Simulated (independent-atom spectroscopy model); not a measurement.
Model calculation of the angle-resolved photoelectron peak ratio of a uniform film on a substrate, with effective attenuation lengths from TPP-2M inelastic mean free paths (nominal band gaps) corrected for elastic scattering by the single-scattering albedo, Dirac-Hartree-Slater cross sections, magic-angle geometry in the dipole approximation. Angles are from the surface normal. Film Ag (10.3 g/cm³) on Si (2.33 g/cm³), photon energy 1486.7 eV, peaks Ag 3d5/2 (film) and Si 2s (substrate).

Attenuation lengths: 1.26 nm for the film peak in the film, 1.46 nm for the substrate peak in the film and 2.75 nm in the substrate.

Question: The model is R = R∞·[1 − exp(−d/(L_f cos θ))]/exp(−d/(L_s cos θ)), with L_f and L_s the lengths of the film and substrate peaks in the film, and R∞ = 5.797 the ratio of the two bulk signals. How thick is the film?

```
emission angle (°)  film/substrate ratio
                 0                  23.4
                10                  24.1
                20                  26.4
                30                  31.3
                40                  40.9
                45                  49.4
                50                  62.9
                55                  86.0
```

Answer: d = 2.3 nm. At normal emission 1 − exp(−d/L_f) = 0.839 and exp(−d/L_s) = 0.208, which gives R ≈ 23.4.
